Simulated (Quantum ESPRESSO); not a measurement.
# Quadrupole interaction in Sr2SO3 (changed cell)

```
CELL_PARAMETERS angstrom
      3.67552     0.00000     0.00000
      0.00000     3.67552     0.00000
      0.00000     0.00000     7.85430
ATOMIC_POSITIONS crystal
  Sr 0.00000 0.00000 0.97432
  S  0.00000 0.00000 0.39968
  O  0.50000 0.50000 0.06311
  Sr 0.50000 0.50000 0.56559
  O  0.50000 0.50000 0.87214
  O  0.00000 0.00000 0.62515
```
The cell was made here from a computed Materials Project entry: one of 4 O replaced by S, cell and atoms relaxed (PBE without dispersion, pw.x of a modified build of Quantum ESPRESSO, symmetry kept). The parent is SrO2 in I4/mmm; whether this form has been observed was not checked. The swapped cell is a model, not a known phase. Stability against distortions was not tested.

Principal values are ordered |Vxx| ≤ |Vyy| ≤ |Vzz|, η = (Vxx − Vyy)/Vzz, and C_Q = eQVzz/h is given by its size. Cores are frozen. Against all-electron runs on small test molecules, this scheme's |Vzz| missed by −3 % on S, −2 to +6 % on O. Sr had no test against all-electron runs.

Quadrupole moments taken as inputs (sizes, barn, from the tables of PySCF and pymatgen): ⁸⁷Sr 0.305, ³³S 0.0678, ¹⁷O 0.0256.

Question: What do the calculations give at each independent site (field gradients by PBE PAW (JTH datasets; density from pw.x of Quantum ESPRESSO, gradients reconstructed from it by a script), 22.5 Ha, k-mesh 6×6×4 through Γ)?

Answer: 
| site | site symmetry | Vzz (a.u.) | η_Q | ∣C_Q∣ (MHz) |
|---|---|---|---|---|
| Sr1 (atom 1) | 4mm | 0.244 | 0.00 | 17.5 (⁸⁷Sr) |
| S (atom 2) | 4mm | 3.865 | 0.00 | 61.6 (³³S) |
| O1 (atom 3) | 4mm | 3.205 | 0.00 | 19.3 (¹⁷O) |
| Sr2 (atom 4) | 4mm | -0.190 | 0.00 | 13.6 (⁸⁷Sr) |
| O2 (atom 5) | 4mm | 2.718 | 0.00 | 16.3 (¹⁷O) |
| O3 (atom 6) | 4mm | 2.042 | 0.00 | 12.3 (¹⁷O) |
